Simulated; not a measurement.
ZrCu, in the lowest of the structures calculated here (a hypothetical, computer-generated cell, not the known B2 form): P-1 (No. 2), aP8; a = 5.186 Å, b = 5.224 Å, c = 5.226 Å, α = 97.64°, β = 98.91°, γ = 102.81°; Zr 2i (0.027, 0.341, 0.219); Zr 2i (0.408, 0.220, 0.817); Cu 2i (0.144, 0.893, 0.340); Cu 2i (0.550, 0.301, 0.362). Method: PBEsol (plane waves to 420 eV, PAW, scalar-relativistic). Element references, the lowest calculated here: Zr (P6/mmm, not the ambient form), Cu (Fm-3m).

### Question
Predict the formation energy of this P-1 form of ZrCu from the elements from PBEsol.

### Answer
-0.16 eV/atom.

### Question
Is it stable against the other phases calculated?

### Answer
Yes, but the known compounds Zr2Cu and Zr7Cu10 are not among them, and real ZrCu decomposes into these on cooling. Among the phases calculated, the most favourable decomposition, ZrCu → 0.2 ZrCu5 + 0.8 Zr (ZrCu5 F-43m, Zr P6/mmm), costs 0.07 eV/atom.

### Question
Over what range of chemical potentials is ZrCu stable among the phases calculated here? Give the corners of its window as Δμ = μ − μ(element).

### Answer
```
in equilibrium with  Δμ(Cu) (eV)  Δμ(Zr) (eV)
-------------------  -----------  -----------
Zr                         -0.31         0.00
ZrCu5                      -0.13        -0.19
```

At every corner Σ nΔμ equals the formation energy, about -0.3 eV per formula unit; the corners carry the error of several atoms' energies, a few 0.01 eV.

Hull of the energies calculated here, no anion corrections, zero temperature, no zero-point energy; Zr2Cu and Zr7Cu10 are missing from it, so the window is too wide and neither corner is a real equilibrium: Zr2Cu lies between ZrCu and Zr, and Zr7Cu10 between ZrCu and ZrCu5. Values are rounded to 0.01 eV/atom. The compounds carry no spin polarisation.
